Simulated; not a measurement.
**Is this Sb₂PbO stable against decomposition?**

Computed with an electronic-structure code, DFT PBE, scalar-relativistic, plane waves, PAW. Settings: cutoff 420 eV, Γ-centred meshes spaced at most about 0.3 Å⁻¹, and about 0.25 Å⁻¹ or finer for metals (2π included), Gaussian smearing. No spin polarisation.

The zero of energy is the elements' standard structures at the same level (O₂ as a molecule); no fitted shifts are applied.

These are static total energies at zero pressure. Spin–orbit coupling, which can matter for Pb and Sb, is left out.

The competitors are the elements and 14 reference phases of this chemical system (from databases or known types, among them Pb2O, Pb2O3, Pb3O4, PbO, PbO2, Sb2O3, Sb2O5, Sb2Pb2O7), relaxed at the same level; some compounds that the Crystallography Open Database lists (SbO3) aren't among them, so the margin is a lower bound.

The candidate was reached from: random cell.

```
Sb Pb O
1.0
     5.05106    0.00000    0.00000
    -2.52553    4.37434    0.00000
     0.00000    0.00000    4.80201
Sb Pb O
2 1 1
Direct
  0.33333 0.66667 0.50000
  0.66667 0.33333 0.50000
  0.00000 0.00000 0.00000
  0.00000 0.00000 0.50000
```

Question: Where does it stand against these competitors?

Answer: Not stable. Its formation energy is 0.030 eV/atom. The lowest competing mixture at this composition is this:

```csv
phase,space group,source,share of atoms,ΔE_f (eV/atom)
Sb,-,element,0.5000,-0.0015
PbO,P4/nmm (No. 129),COD,0.5000,-1.096
```

The lowest database cell of Sb (-0.0015) lies slightly below the reference, hence the non-zero entry.

The mixture lies at -0.549 eV/atom, and the candidate lies at least 0.58 eV/atom above it. The candidate matches no cell in the subsets of the Crystallography Open Database and the Materials Project at hand. A phase this far over the hull is unlikely to be made. It holds Sb–Sb nets (shortest 2.92 Å).
